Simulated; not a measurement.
YSi2 (fluorite), relaxed and computed with several functionals (plane waves, PAW).

```
functional  a (Å)  ΔH_f (eV/atom)  B₀ by P(V) fit (GPa)
----------  -----  --------------  --------------------
r²SCAN      6.601            0.22                  56.8
PBE         6.596            0.19                  54.8
PBEsol      6.504            0.16                  61.0
```

Constructed cells (a structure type filled with these elements, in neither database checked): YSi2, fluorite. Unstable at this level: YSi2, fluorite with r²SCAN; YSi2, fluorite with PBEsol. All cells were relaxed under the symmetry of their starts (and spin orders); stability against distortions was not tested throughout. Rows with no word on spin ran without spin polarisation. Spin–orbit coupling is left out wherever it is not named.

Potentials: the later of the program's two PAW sets.

The program is a plane-wave DFT code.

Formation energies count from the lowest solids of the elements computed at the same level, not from gases.
